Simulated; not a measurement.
SiC (rock salt, Fm-3m), PBE in a plane-wave PAW code, all energies at zero smearing, with the estimated change up to a 700 eV cutoff added, with one set of potentials and settings (totals compare only within such a set). Cell of 2 atoms (1 Si, 1 C): -885.689 eV.

```tsv
element	reference phase	E (eV/atom)
Si	Fd-3m, 2 atoms in the cell	-635.8096
C	P6_3/mmc, 4 atoms in the cell	-250.9479
```

Formation energy per atom, worked out: (-885.689 − 1×(-635.8096) − 1×(-250.9479))/2 = 0.534 eV/atom (52 kJ per mol of atoms), at 0 K, without zero-point energy or fitted corrections.

This is a known high-pressure phase of the composition, computed here at zero pressure and temperature. Symmetry was held in the PBE relaxation; whether a distortion lowers the energy is not shown. Its formation energy is positive at this level, so the cell may be metastable or incomplete. The references are the lowest solids computed at this level, not always the standard phases.

Potentials: the later of the program's two PAW sets.
